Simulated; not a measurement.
A run. Input:

Input:
```yaml
crystal:
  lattice:
    - [2.8228395139, 0.0, 0.0]
    - [-1.4114197569, 2.4446507298, 0.0]
    - [0.0, 0.0, 9.6788076033]
  atoms:
    - { symbol: Tc, position: [0.3333333333, 0.6666666667, 0.3925090573] }
    - { symbol: Tc, position: [0.6666666667, 0.3333333333, 0.6074909427] }
    - { symbol: Tc, position: [0.6666666667, 0.3333333333, 0.8925090573] }
    - { symbol: Tc, position: [0.3333333333, 0.6666666667, 0.1074909427] }
    - { symbol: N, position: [0.3333333333, 0.6666666667, 0.75] }
    - { symbol: N, position: [0.6666666667, 0.3333333333, 0.25] }
kpoints:
  mp_grid: { grid: [17, 17, 5] }
  band_path:
    path:
      - [[0.0, 0.0, 0.0], [0.5, 0.0, 0.0], [0.3333333333, 0.3333333333, 0.0], [0.0, 0.0, 0.0], [0.0, 0.0, 0.5], [0.5, 0.0, 0.5], [0.3333333333, 0.3333333333, 0.5], [0.0, 0.0, 0.5]]  # Γ-M-K-Γ-A-L-H-A
      - [[0.5, 0.0, 0.5], [0.5, 0.0, 0.0]]  # L-M
      - [[0.3333333333, 0.3333333333, 0.5], [0.3333333333, 0.3333333333, 0.0]]  # H-K
    npoints: 12
hamiltonian:
  xc: r2scan
  pseudopotentials: { kind: paw }
scf:
  n_extra_bands: 12
  convergence: { dr2_threshold: 0.0000000001 }
  occupations: { method: gaussian, width: 0.05 }
checkpoint: { write: metal.run }
output:
  forces: true
  stress: true
  eigenvalues: true
  cutoff_correction: 700 eV
  dos:
    e_range: [-15.0, 12.0]
    de: 0.05
    nscf_kmesh: { grid: [25, 25, 7] }
    projected: { site_lists: { cell: [N, Tc] } }
```

Output (shortened):

```
Pseudopotential: Tc, paw, valence charge 15
Pseudopotential: N, paw, valence charge 5
Functional definition: r2SCAN
Crystal: 6 atoms, lattice volume = 66.792 Å³
Basis set: ecut = 500 eV, 1703 PW (Γ), exchange–correlation on 96×96×288 points (64 copies of the dense FFT grid, shifted against one another)
Bands: 47, of which v1, the nominal top of the filled ones, is band 35 counted from 1 (34 counted from 0)
Symmetry: 24 space group operations
Space group: P63/mmc (ITA 194), of the structure as read, at distance tolerance 4.1e-5 Å
k-points: 99 of 1445
SCF iter   1: F=—  HF=-22411.485753 eV  |F-HF|=—  |Δ(HF+E_count)|=         —  Δρ=8.57e-2  dr2=1.38e1  dr2_τ=2.07e-1  ethr=3.10e-3  ⟨swp⟩=6.0  Hψ=16501  notcnv=0  defer=6
preconditioner: auto → Kerker (q_TF=auto, 2.750 Å⁻¹)
SCF iter   2: F=—  HF=-22409.663403 eV  |F-HF|=—  |Δ(HF+E_count)|=    1.82e0  Δρ=4.63e-2  dr2=3.92e0  dr2_τ=1.77e-1  ethr=3.10e-3  ⟨swp⟩=2.0  Hψ=7654  notcnv=0  defer=344
SCF iter   3: F=—  HF=-22409.425065 eV  |F-HF|=—  |Δ(HF+E_count)|=   2.38e-1  Δρ=2.22e-2  dr2=1.15e0  dr2_τ=1.28e-1  ethr=3.10e-3  ⟨swp⟩=2.0  Hψ=7154  notcnv=0  defer=346
SCF iter   4: F=—  HF=-22409.282291 eV  |F-HF|=—  |Δ(HF+E_count)|=   1.43e-1  Δρ=7.00e-3  dr2=5.11e-2  dr2_τ=4.42e-3  ethr=1.65e-3  ⟨swp⟩=2.0  Hψ=6698  notcnv=0  defer=349
SCF iter   5: F=—  HF=-22409.282919 eV  |F-HF|=—  |Δ(HF+E_count)|=   6.28e-4  Δρ=1.80e-3  dr2=1.71e-3  dr2_τ=1.22e-4  ethr=7.30e-5  ⟨swp⟩=2.1  Hψ=7396  notcnv=0  defer=343
SCF iter   6: F=—  HF=-22409.283371 eV  |F-HF|=—  |Δ(HF+E_count)|=   4.52e-4  Δρ=3.87e-4  dr2=1.06e-4  dr2_τ=8.45e-6  ethr=2.44e-6  ⟨swp⟩=2.1  Hψ=6141  notcnv=0  defer=343
SCF iter   7: F=—  HF=-22409.283390 eV  |F-HF|=—  |Δ(HF+E_count)|=   1.93e-5  Δρ=8.69e-5  dr2=3.68e-6  dr2_τ=1.22e-6  ethr=1.52e-7  ⟨swp⟩=2.0  Hψ=6210  notcnv=0  defer=343
SCF iter   8: F=—  HF=-22409.283391 eV  |F-HF|=—  |Δ(HF+E_count)|=   1.42e-6  Δρ=1.54e-5  dr2=1.06e-7  dr2_τ=2.61e-8  ethr=5.25e-9  ⟨swp⟩=2.0  Hψ=6030  notcnv=0  defer=343
SCF iter  11: F=-22409.283391 eV  HF=-22409.283391 eV  |F-HF|=1.46e-11  |Δ(HF+E_count)|=  1.24e-10  Δρ=1.34e-7  dr2=7.36e-12  dr2_τ=1.31e-12  ethr=1.00e-12  ⟨swp⟩=11.1  Hψ=18720  notcnv=0
SCF 1 converged in 11 iterations: F = -22409.283391 eV  dr2 = 7.36e-12
NSCF: frozen V_eff on 111 k-points
NSCF: frozen V_eff on 260 k-points
SCF converged after 11 iterations
Free energy (F): -22409.283391 eV
Harris-Foulkes:  -22409.283391 eV  (|F-HF|=1.46e-11)
Internal energy: -22409.279142 eV  (E = F + TS)
E sigma→0 (E₀):  -22409.281267 eV
Entropy (-TS):   -0.004249 eV (-0.708 meV/atom)
Estimated correction to a cutoff of 700 eV: -0.017450 eV
Fermi energy:    22.392607 eV
--- Per-component energies (eV) ---
  E_band       = -204.093717
  E_kinetic    = 2757.119500
  E_local      = -4975.232340  (includes V_loc(G=0)·N_el)
  E_nonlocal   = 1228.786739
  E_hartree    = 1348.309016
  E_xc         = -1057.838458
  E_vxc        = -1496.907046  (∫ρ·V_xc dr)
  E_paw        = -13434.774686  (= ΣΔE_a)
  E_vpaw       = -512.918884  (= ΣTr[D̂ρ^β])
  E_aug_tail   = -0.000072  (compensation charges beyond the density's cutoff)
  E_vtau       = 98.440393  (kinetic-family band-sum trace: ∫τ·v_τ [+ j·A + Jᵃ·Aᵃ] dr)
  E_ewald      = -8274.615546
  E_core_change = -1.033296  (= ΣΔE_core)
  E_smearing   = -0.004249  (= −TS)
  E_closure    =  0.000000  (closes the sum)
  Σ components = -22409.283391   (vs F -22409.283391, Δ=0.00e0)
  [band-id]    e_kinetic+e_local+e_nonlocal+2·e_hartree+e_vxc+e_vpaw+e_augmentation_tail+e_vtau = -204.093677   (vs E_band -204.093717, Δ=3.96e-5)
--- Forces (eV/Å), atoms counted from 1 ---
  atom   1  Tc     0.00000000     0.00000000    -0.00039903
  atom   2  Tc     0.00000000     0.00000000     0.00039903
  atom   3  Tc     0.00000000     0.00000000    -0.00039903
  atom   4  Tc     0.00000000     0.00000000     0.00039903
  atom   5  N      0.00000000     0.00000000     0.00000000
  atom   6  N      0.00000000     0.00000000     0.00000000
  max |Σ_I F_I| component: 1.67e-16 eV/Å
--- Stress (GPa, compression-positive) ---
       -0.010825       0.000000       0.000000
        0.000000      -0.010825       0.000000
        0.000000       0.000000      -0.013002
  P = ⅓ Tr σ = -0.0116 GPa (-0.116 kbar)
--- Band table (eV; the first three rows and the last of 99) ---
  k-point 0: bands = ["-47.6687", "-47.6304", "-47.4962", "-47.4567", "-19.5979", "-19.2189", "-18.8075", "-18.5083", "-18.5083", "-18.4738", "-18.4738", "-18.3981", "-18.3601", "-18.3601", "-18.3248", "-18.3248", "4.1142", "4.3404", "13.3822", "13.9416", …
  k-point 1: bands = ["-47.6657", "-47.6350", "-47.4915", "-47.4598", "-19.5734", "-19.2811", "-18.7424", "-18.5056", "-18.5056", "-18.4780", "-18.4780", "-18.4254", "-18.3559", "-18.3559", "-18.3276", "-18.3276", "4.1352", "4.3182", "13.4297", "13.8803", …
  k-point 2: bands = ["-47.6573", "-47.6457", "-47.4804", "-47.4685", "-19.5032", "-19.3975", "-18.6183", "-18.5033", "-18.4981", "-18.4981", "-18.4877", "-18.4877", "-18.3459", "-18.3459", "-18.3353", "-18.3353", "4.1908", "4.2606", "13.5585", "13.7295", …
  k-point 98: bands = ["-47.4617", "-47.4582", "-47.4238", "-47.4204", "-19.2638", "-19.2629", "-19.1780", "-19.1725", "-19.0862", "-19.0669", "-18.8029", "-18.7838", "-18.7200", "-18.7127", "-18.5393", "-18.5263", "5.3538", "5.3580", "13.8000", "13.9648", …
```

Cost: around 110 core-seconds (rough) on shared cores.

Space group P6_3/mmc. The first step of the workflow began from a Materials Project structure, measured or hypothetical; the Crystallography Open Database copy checked does not list it. Whether it is the stable phase at ambient conditions was not checked. The r²SCAN relaxation kept the symmetry of its start; whether a distortion lowers the energy is not shown. No spin polarisation was allowed. Scalar-relativistic: spin–orbit coupling is off unless named, which matters more the heavier the elements.

Potentials: the later of the program's two PAW sets.

The program is a plane-wave DFT code.
